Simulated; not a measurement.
Relaxing RaF2 in the fluorite structure

**The experiment.** The Crystallography Open Database holds a cell as deposited of cubic RaF2 (space group Fm-3m), temperature not stated (1963): a = 6.368 Å, 21.52 Å³/atom.

The computed numbers are results of PBEsol, scalar-relativistic (no spin polarisation) in a plane-wave PAW code at 600 eV, Γ-centred 8×8×8 mesh, 0.05 eV Gaussian smearing. The datasets are the program's generated set soft_2.

The start was a prototype's sites filled with these elements; the Crystallography Open Database holds the compound in this structure.

The first cell, 8 % over the database's volume:

```
Ra F
1.0
     0.00000    3.26674    3.26674
     3.26674    0.00000    3.26674
     3.26674    3.26674    0.00000
Ra F
1 2
Direct
  0.00000 0.00000 0.00000
  0.25000 0.25000 0.25000
  0.75000 0.75000 0.75000
```

The first steps of the search for zero pressure:

```
run   level  k-mesh        kind  V (Å³/atom)  P (GPa)  gap on the mesh (eV)
  1  PBEsol   8×8×8  fixed cell        23.24     -4.2                  5.68
  2  PBEsol   8×8×8  fixed cell        22.58     -3.2                  5.78
```

(1) At which volume does PBEsol reach zero pressure?

Answer:

(1) 21.13 Å³/atom, about 9.1 % under the start.

The steps that followed:

```
run   level  k-mesh        kind  V (Å³/atom)  P (GPa)  E − E(final) (meV/atom)  gap on the mesh (eV)
  3  PBEsol   8×8×8  fixed cell        21.45     -0.8                      0.8                  5.95
  4  PBEsol   8×8×8  fixed cell        21.13      0.0                      0.0                  6.00
```

The cell is relaxed to zero pressure at this level.

The final structure (symmetry read at 0.01 Å). The structure is cubic, space group Fm-3m (No. 225). Conventional cell: a = 6.330 Å, b = 6.330 Å, c = 6.330 Å, α = 90.00°, β = 90.00°, γ = 90.00°. Ra (site symmetry m-3m) is surrounded by 8 F at 2.74 Å. F (site symmetry -43m) is surrounded by 4 Ra at 2.74 Å. (Shells end 15 % past the nearest neighbour.)

At the final geometry the gap, band path included, is 6.00 eV. The elastic tensor is positive definite (smallest eigenvalue 24 GPa). Against the elements' standard states, run alike and uncorrected, the formation energy is -3.78 eV/atom. 

**What lies behind the numbers.**

Formal charges Ra²⁺, F⁻ balance and leave closed shells on every ion, so a band insulator is expected, and the gap is 6.00 eV.

Within 0.6 eV of the edges the projected states are 94 % F 2p at the top of the valence band and 83 % Ra 7s at the bottom of the conduction band. Crossing the gap moves an electron from the anion's filled p shell to the metal's empty orbitals, as in ionic insulators.

**Comparison.** The computed cell (6.330 Å, 21.13 Å³/atom) differs from the database's by −1.8 % in volume, about −0.6 % in length. PBEsol was built to cure PBE's overestimate of volumes, and the static lattice lacks thermal expansion. Spin–orbit coupling, left out, also moves the volume of such heavy elements' compounds.

Kohn–Sham gaps of semilocal functionals lie under measured ones, often by a third or more. For elements this heavy, spin–orbit coupling would shift levels and gaps; it isn't included here.

Wall times with 3 atoms in the input: PBEsol single point (5 runs), 1.3 to 3.5 s each; PBEsol elastic-constant run, 22 s. They ran on 4 threads (processor not recorded). Each time covers all that its run computed. The program was a development build.
